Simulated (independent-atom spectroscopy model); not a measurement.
Model calculation of the angle-resolved photoelectron peak ratio of a uniform film on a substrate, with effective attenuation lengths from TPP-2M inelastic mean free paths (nominal band gaps) corrected for elastic scattering by the single-scattering albedo, Dirac-Hartree-Slater cross sections, magic-angle geometry in the dipole approximation. Angles are from the surface normal. Film Pd (11.12 g/cm³) on SiO₂ (2.2 g/cm³), photon energy 5414.7 eV, peaks Pd 2p3/2 (film) and Si 1s (substrate).

Attenuation lengths: 2.21 nm for the film peak in the film, 3.35 nm for the substrate peak in the film and 8.08 nm in the substrate.

Problem. The model is R = R∞·[1 − exp(−d/(L_f cos θ))]/exp(−d/(L_s cos θ)), with L_f and L_s the lengths of the film and substrate peaks in the film, and R∞ = 3.730 the ratio of the two bulk signals. How thick is the film?

| emission angle (°) | film/substrate ratio |
| --- | --- |
| 0 | 3.55 |
| 10 | 3.62 |
| 20 | 3.83 |
| 30 | 4.23 |
| 40 | 4.92 |
| 45 | 5.45 |
| 50 | 6.18 |
| 55 | 7.21 |

Solution. d = 1.8 nm. At normal emission 1 − exp(−d/L_f) = 0.556 and exp(−d/L_s) = 0.584, which gives R ≈ 3.55.
